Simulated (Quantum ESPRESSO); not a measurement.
**Electric field gradients in ZrO2**

```
ZrO2
1.0
   -2.00760     2.00760     5.34588
    2.00760    -2.00760     5.34588
    2.00760     2.00760    -5.34588
Zr O
2 4
Direct
  0.00000   0.00000   0.00000
  0.75000   0.25000   0.50000
  0.79839   0.79839   0.00000
  0.54839   0.04839   0.50000
  0.95161   0.45161   0.50000
  0.20161   0.20161   0.00000
```
The cell comes from the Materials Project (a computed structure). It is ZrO2 in I4₁/amd; whether this form has been observed was not checked. Stability against distortions was not tested. The run has no spin polarisation.

Principal values are ordered |Vxx| ≤ |Vyy| ≤ |Vzz|, η = (Vxx − Vyy)/Vzz, and C_Q = eQVzz/h is given by its size. Cores are frozen. Against all-electron runs on small test molecules, this scheme's |Vzz| missed by −2 to +6 % on O. Zr had no test against all-electron runs. Static lattice: thermal averaging is not included.

Quadrupole moments taken as inputs (sizes, barn, from the tables of PySCF and pymatgen): ⁹¹Zr 0.176, ¹⁷O 0.0256.

Question: What do the calculations give at each independent site (field gradients by the PAW reconstruction of the field gradient on a scalar-relativistic PBE ground state (a modified build of Quantum ESPRESSO, JTH datasets), 22.5 Ha, k-mesh 8×8×8 through Γ)?

Answer: 
```csv
site,site symmetry,Vzz (a.u.),η_Q,∣C_Q∣ (MHz)
"Zr (atoms 1, 2)",-4m2,0.246,0.00,10.2 (⁹¹Zr)
"O (atoms 3, 4, 5, 6)",2mm,0.046,0.78,0.28 (¹⁷O)
```
